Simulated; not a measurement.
## TaAl₅ and its competing phases

These are results of DFT PBE, scalar-relativistic, plane waves, PAW, not measurements. Settings: cutoff 420 eV, Γ-centred meshes spaced at most about 0.3 Å⁻¹, and about 0.25 Å⁻¹ or finer for metals (2π included), Gaussian smearing. No spin polarisation.

The zero of energy is the elements' standard structures at the same level; no fitted shifts are applied.

All energies are static (0 K, no zero-point motion). Spin–orbit coupling, which can matter for Ta, is left out.

The competitors are the elements and 3 reference phases of this chemical system (from databases or known types: Ta2Al, Ta5Al3, TaAl3), relaxed at the same level; other known phases may be missing.

The candidate was reached from: Mg5Pd type (P-62m).

```cif
data_structure
_symmetry_space_group_name_H-M 'P-62m'
_symmetry_Int_Tables_number 189
_cell_length_a 4.9930
_cell_length_b 4.9930
_cell_length_c 4.5719
_cell_angle_alpha 90.000
_cell_angle_beta 90.000
_cell_angle_gamma 120.000
_cell_volume 98.71
loop_
_atom_site_label
_atom_site_type_symbol
_atom_site_symmetry_multiplicity
_atom_site_Wyckoff_symbol
_atom_site_fract_x
_atom_site_fract_y
_atom_site_fract_z
_atom_site_occupancy
Ta1 Ta 1 a 0.00000 0.00000 0.00000 1
Al1 Al 3 g 0.32962 0.00000 0.50000 1
Al2 Al 2 c 0.33333 0.66667 0.00000 1
```

The lowest competing mixture at this composition:

```
phase       space group   source  share of atoms  ΔE_f (eV/atom)
   Al                 -  element          0.3333           0.000
TaAl3  I4/mmm (No. 139)      COD          0.6667          -0.314
```

Q: What are the hull's energy here, the candidate's formation energy and its margin?

A: The hull lies at -0.209 eV/atom, the weighted sum of the last column. The candidate has 0.001 eV/atom, which is 0.21 eV/atom above it. The candidate matches no cell in the subsets of the Crystallography Open Database and the Materials Project at hand. A phase this far over the hull is unlikely to be made.
